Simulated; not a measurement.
# How far is this TaGe₂ from the hull?

These are results of DFT PBE, scalar-relativistic, plane waves, PAW, not measurements. Settings: cutoff 420 eV, Γ-centred meshes spaced at most about 0.3 Å⁻¹, and about 0.25 Å⁻¹ or finer for metals (2π included), Gaussian smearing. No spin polarisation.

Energies over the elements count from the elements' standard structures at the same level, with no fitted energy shifts.

All energies are static (0 K, no zero-point motion). Spin–orbit coupling, which can matter for Ta, is left out.

The competitors are the elements and 3 reference phases of this chemical system (from databases or known types: Ta3Ge, Ta5Ge3, TaGe2), relaxed at the same level; other known phases may be missing.

The candidate was reached from: NbS2 type (P6_3/mmc).

Space group P6_3/mmc (No. 194). a = 3.130 Å, b = 3.130 Å, c = 12.916 Å, α = 90.00°, β = 90.00°, γ = 120.00°
| atom | site | symmetry | x | y | z |
| --- | --- | --- | --- | --- | --- |
| Ta | 2a | -3m. | 0.0000 | 0.0000 | 0.5000 |
| Ge | 4f | 3m. | 0.3333 | 0.6667 | 0.3458 |

Question: Is it stable, and against what?

Answer: Not the lowest form: another structure of the same formula lies lower. Its formation energy is 0.052 eV/atom. The lowest competing phase at this composition is this:

| phase | space group | source | share of atoms | ΔE_f (eV/atom) |
| --- | --- | --- | --- | --- |
| TaGe2 | P6_222 (No. 180) | COD | 1.0000 | -0.222 |

The candidate lies 0.27 eV/atom above this phase. The candidate matches no cell in the subsets of the Crystallography Open Database and the Materials Project at hand. The margin is far too high for a likely synthesis. Shaken at random and relaxed again it fell by 22 meV/atom, so it probably isn't a firm minimum. It holds Ge–Ge pairs (shortest 2.47 Å).
